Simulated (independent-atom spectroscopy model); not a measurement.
Calculated: specular X-ray reflectivity by Parratt recursion with Névot-Croce roughness and Henke factors; no beam divergence or background; θ is the grazing angle of incidence, not 2θ. Photon energy 8047.8 eV (λ = 1.5406 Å).

Q: A film of Bi₂Se₃ lies on Al₂O₃ (density 3.95 g/cm³, roughness 0.26 nm). What thickness, density and surface roughness give this curve?

| θ (°) | log₁₀ R |
| --- | --- |
| 0.07 | -0.02 |
| 0.09 | -0.02 |
| 0.11 | -0.03 |
| 0.13 | -0.03 |
| 0.15 | -0.04 |
| 0.17 | -0.05 |
| 0.19 | -0.05 |
| 0.21 | -0.06 |
| 0.23 | -0.08 |
| 0.25 | -0.09 |
| 0.27 | -0.11 |
| 0.29 | -0.14 |
| 0.31 | -0.21 |
| 0.33 | -0.42 |
| 0.35 | -0.67 |
| 0.37 | -0.97 |
| 0.39 | -1.04 |
| 0.41 | -1.32 |
| 0.43 | -1.37 |
| 0.45 | -1.46 |
| 0.47 | -1.74 |
| 0.49 | -1.70 |
| 0.51 | -1.75 |
| 0.53 | -2.03 |
| 0.55 | -2.04 |
| 0.57 | -1.98 |
| 0.59 | -2.20 |
| 0.61 | -2.38 |
| 0.63 | -2.25 |
| 0.65 | -2.30 |
| 0.67 | -2.59 |
| 0.69 | -2.60 |
| 0.71 | -2.47 |
| 0.73 | -2.61 |
| 0.75 | -2.90 |
| 0.77 | -2.80 |
| 0.79 | -2.70 |
| 0.81 | -2.89 |
| 0.83 | -3.16 |
| 0.85 | -2.99 |
| 0.87 | -2.92 |
| 0.89 | -3.14 |
| 0.91 | -3.39 |
| 0.93 | -3.19 |
| 0.95 | -3.12 |
| 0.97 | -3.37 |
| 0.99 | -3.61 |
| 1.01 | -3.38 |
| 1.03 | -3.31 |
| 1.05 | -3.57 |

A: The curve was made with thickness 52.3 nm, density 6.4 g/cm³ and roughness 0.62 nm. In a fit the fringe spacing fixes the thickness, the fringe contrast, and the critical angle where the film's is the higher one, the density, and the decay at high angle the roughness. Three successive clear minima on this grid, from 0.83° to 0.99°, give λ/(2Δsin θ) ≈ 55 nm without a refraction correction.
